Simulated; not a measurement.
The relaxed structure here is a generated cell of SiC: the first start was made by placing the elements on the sites of a structure type, and the end was not matched to a known phase here, so it may be hypothetical. Known forms of SiC include space group No. 186, 216.

One stationary structure of SiC. These are PBEsol (plane waves to 420 eV, PAW, scalar-relativistic) values and carry that method's errors.

```cif
data_CSi
_chemical_formula_sum 'Si1 C1'
_space_group_name_H-M_alt 'P 1'
_space_group_IT_number 1
_cell_length_a 2.61904
_cell_length_b 2.61904
_cell_length_c 2.61904
_cell_angle_alpha 90.000
_cell_angle_beta 90.000
_cell_angle_gamma 90.000
loop_
_space_group_symop_operation_xyz
  'x, y, z'
loop_
_atom_site_label
_atom_site_type_symbol
_atom_site_fract_x
_atom_site_fract_y
_atom_site_fract_z
_atom_site_occupancy
Si1 Si 0.00000 0.00000 0.00000 1
C1 C 0.50000 0.50000 0.50000 1
```

Problem. Determine the symmetry and give the standard cell with its independent sites.

Solution. Space group Pm-3m (No. 221); a = b = c = 2.6190 Å, α = β = γ = 90.00°

```json
[
 {"atom": "Si", "site": "1a", "symmetry": "m-3m", "x": "0.0000", "y": "0.0000", "z": "0.0000"},
 {"atom": "C", "site": "1b", "symmetry": "m-3m", "x": "0.5000", "y": "0.5000", "z": "0.5000"}
]
```

This is the CsCl type.

Problem. Give the shortest distances between elements (the closest pairs, up to four, under 3.6 Å).

Solution. C–Si 2.27 Å; Si–Si 2.62 Å; C–C 2.62 Å.

```yaml
volume_per_atom: 8.98 Å³
band_gap: no gap (metallic)
Density of states at the Fermi level: about 0.47 states/eV/atom (0.05 eV Fermi–Dirac broadening, 18×18×18 k-mesh)
```

No spin polarisation in the result.

The run could not lose the symmetry of its start, so the end can be a saddle point.

All atoms sit on sites fixed by symmetry, so only the cell could relax.
